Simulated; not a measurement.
HgS:
Space group F-43m (No. 216); a = b = c = 5.991 Å, α = β = γ = 90.00°

```json
[
 {"atom": "S", "site": "4c", "symmetry": "-43m", "x": "0.2500", "y": "0.2500", "z": "0.2500"},
 {"atom": "Hg", "site": "4a", "symmetry": "-43m", "x": "0.0000", "y": "0.0000", "z": "0.0000"}
]
```
(The calculation used a cell of 2 atoms; values per cell refer to that cell.)

Relaxed with PBE.

Problem. Decompose the optical modes at the zone centre into irreducible representations, and say which are infrared and Raman allowed.

Solution. Point group -43m: Γ_opt = T2. Infrared: T2. Raman: T2.

Problem. Assign frequencies (DFPT, DFT-PBE with PAW potentials).

Solution. T2 150 cm⁻¹.

Symmetry was held in the PBE relaxation; of distortions, only those at the zone centre were tested. As this level gives no gap, phonon frequencies hold no LO–TO term and depend on the k-mesh and smearing (Fermi–Dirac, 0.1 eV here). Scalar-relativistic: spin–orbit coupling is off unless named, which matters more the heavier the elements.

Potentials: the later of the program's two PAW sets.
